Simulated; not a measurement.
PbS (zinc blende, F-43m), a = 6.543 Å, b = 6.543 Å, c = 6.543 Å, α = 90.00°, β = 90.00°, γ = 90.00°; the cell used has 2 atoms.

Relaxed with PBEsol.

Problem. Decompose the optical modes at the zone centre into irreducible representations, and say which are infrared and Raman allowed.

Solution. Point group -43m: Γ_opt = T2. Infrared: T2. Raman: T2.

Problem. Assign frequencies (DFPT, PBEsol in a plane-wave PAW code; without the LO–TO term).

Solution. T2 178 cm⁻¹.

The start of the workflow was typed in or built on a structure type; neither database checked (COD, Materials Project) lists it. It is not the phase usual at ambient conditions (space group No. 225). The PBEsol relaxation kept the symmetry of its start. At this level the phase is mechanically unstable. Scalar-relativistic: spin–orbit coupling is off unless named, which matters more the heavier the elements.

Potentials: the earlier of the program's two PAW sets. The files were generated under PBE; for other functionals the program regenerates the frozen cores, and for LDA and PBEsol the local potential too.
